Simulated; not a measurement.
KNbO3 (cubic perovskite, Pm-3m), PBEsol (plane waves, PAW), all energies at zero smearing, with the estimated change up to a 700 eV cutoff added, with one set of potentials and settings (totals compare only within such a set). Cell of 5 atoms (1 K, 1 Nb, 3 O): -7699.320 eV.

```
element                            reference phase  E (eV/atom)
-------  -----------------------------------------  -----------
K                       Im-3m, 1 atoms in the cell   -1516.0300
Nb                      Im-3m, 1 atoms in the cell   -4495.4542
O        C2/m, 4 atoms in the cell, spin-polarised    -558.3554
```

Formation energy per atom, worked out: (-7699.320 − 1×(-1516.0300) − 1×(-4495.4542) − 3×(-558.3554))/5 = -2.554 eV/atom (-246 kJ per mol of atoms), at 0 K, without zero-point energy or fitted corrections.

This is a known high-temperature phase of the composition, computed here at zero pressure and temperature. Symmetry was held in the PBEsol relaxation; whether a distortion lowers the energy is not shown. No spin polarisation was allowed. The references are the lowest solids computed at this level, not always the standard phases (solids in place of the gases).

Potentials: the later of the program's two PAW sets.
